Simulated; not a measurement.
# Two states of NiCl₂

```
Ni Cl
1.0
     5.60380    0.00000    0.00000
     0.00000    5.60380    0.00000
     0.00000    0.00000    3.68367
Ni Cl
2 4
Direct
  0.00000 0.00000 0.00000
  0.50000 0.50000 0.50000
  0.30400 0.30400 0.00000
  0.69600 0.69600 0.00000
  0.80400 0.19600 0.50000
  0.19600 0.80400 0.50000
```

Method: r2SCAN; PAW, plane waves to 500 eV, 4×4×6 Γ-centred mesh, fermi-dirac occupations (width 0.1 eV), atoms fixed.

State A: Ni1 up, Ni2 down (collinear spin). State B: Ni1 up, Ni2 up (collinear spin).

Compare the two self-consistent states.

State A is lower by 23.7 meV an atom at zero smearing.

```
state  free energy (meV/atom)  largest moment in a small sphere (μB)  net moment (μB/cell)  gap on mesh (eV)  pressure (GPa)  largest force (eV/Å)
    A                     0.0                                   1.57                  0.00              1.86            -1.1                  0.00
    B                    23.7                                   1.64                  4.00              1.34            -0.5                  0.00
```

Origin: a known structure type with other elements, at an estimated volume, so it need not be a known compound. Caveats: gaps of Fe, Co and Ni magnets come out low on these datasets.

Time and hardware: of two timed runs behind this (inputs of 6 atoms), the shorter needed 1.8 min of wall time and the longer 2.5 min, on one thread (processor not recorded). The program was a development build.
